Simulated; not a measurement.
This run works on a proposed trial structure, not on a known crystal.

Input and command of a plane-wave DFT calculation:

```yaml
crystal:
  lattice:
    - [0.0, 4.9841435261, 4.9841435261]
    - [4.9841435261, 0.0, 4.9841435261]
    - [4.9841435261, 4.9841435261, 0.0]
  atoms:
    - { symbol: Sc, position: [0.8696217297, 0.3911348109, 0.8696217297] }
    - { symbol: Sc, position: [0.3911348109, 0.8696217297, 0.8696217297] }
    - { symbol: Sc, position: [0.8588651891, 0.3803782703, 0.3803782703] }
    - { symbol: Sc, position: [0.8696217297, 0.8696217297, 0.3911348109] }
    - { symbol: Sc, position: [0.3803782703, 0.3803782703, 0.8588651891] }
    - { symbol: Sc, position: [0.8696217297, 0.8696217297, 0.8696217297] }
    - { symbol: Sc, position: [0.3803782703, 0.8588651891, 0.3803782703] }
    - { symbol: Sc, position: [0.3803782703, 0.3803782703, 0.3803782703] }
    - { symbol: S, position: [0.125, 0.125, 0.625] }
    - { symbol: S, position: [0.125, 0.125, 0.125] }
    - { symbol: S, position: [0.625, 0.125, 0.125] }
    - { symbol: S, position: [0.125, 0.625, 0.125] }
basis:
  ecutwfc: 500
kpoints:
  mp_grid: { grid: [6, 6, 6] }
  band_path:
    path:
      - [[0.0, 0.0, 0.0], [0.5, 0.0, 0.5], [0.625, 0.25, 0.625]]
      - [[0.375, 0.375, 0.75], [0.0, 0.0, 0.0], [0.5, 0.5, 0.5], [0.5, 0.25, 0.75], [0.5, 0.0, 0.5]]
    npoints: 10
hamiltonian:
  xc: r2scan
scf:
  occupations: { method: gaussian, width: 0.1 }
  n_extra_bands: 30
output:
  forces: true
  stress: true
  eigenvalues: true
  populations: true
  dos: { projected: true, de: 0.02, nscf_kmesh: { grid: [8, 8, 8] } }
  bader: false
  write_density: true
  write_potential: true
  elf: true
  volumetric_format: npy
```

```bash
dft run input.yaml --threads 1 --pin off --max-ram 2560MiB --backend cpu --events-out ev --progress --plain --runs-dir out
```

Processor: Arm Neoverse N1, 1 thread, on a host shared with other jobs.

Q: Estimate time, memory and problem size.

A: About 5.6 min, peak memory 1.5 GiB. It solves 86 bands at 16 k points (after reduction by symmetry) with about 6231 plane waves, in 7 SCF iterations.
